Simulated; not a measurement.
A starting guess for AlGaN2:

```
CELL_PARAMETERS angstrom
      3.15050     0.00000     0.00000
     -1.57525     2.72841     0.00000
      0.00000     0.00000    10.16748
ATOMIC_POSITIONS crystal
  Ga 0.33333 0.66667 0.00000
  N  0.33333 0.66667 0.19495
  Ga 0.66667 0.33333 0.25652
  N  0.66667 0.33333 0.45147
  Al 0.33333 0.66667 0.51304
  N  0.33333 0.66667 0.69808
  Al 0.66667 0.33333 0.75652
  N  0.66667 0.33333 0.94156
```

Q: What pressure and largest force component does PBEsol in a plane-wave PAW code find here?

A: 0.2 GPa and 1.00 eV/Å.

Q: Cell and atoms are relaxed under the start's symmetry. What changes?

A: The volume shrinks by 0.0 % and the energy changes by -7 meV/atom; space group P3m1. Structure at the end of this first relaxation, on a coarse k-mesh:
```
CELL_PARAMETERS angstrom
      3.14757     0.00000     0.00000
     -1.57378     2.72587     0.00000
      0.00000     0.00000    10.18278
ATOMIC_POSITIONS crystal
  Ga 0.33333 0.66667 0.00419
  N  0.33333 0.66667 0.19637
  Ga 0.66667 0.33333 0.26016
  N  0.66667 0.33333 0.45292
  Al 0.33333 0.66667 0.50950
  N  0.33333 0.66667 0.69595
  Al 0.66667 0.33333 0.75331
  N  0.66667 0.33333 0.93974
```

The start of the workflow was typed in or built on a structure type; the Crystallography Open Database copy checked does not list it. Whether it is the stable phase at ambient conditions was not checked. The cell was relaxed with PBEsol under the symmetry of its start; whether a distortion lowers the energy is not shown.

Potentials: the earlier of the program's two PAW sets. The files were generated under PBE; for other functionals the program regenerates the frozen cores, and for LDA and PBEsol the local potential too.
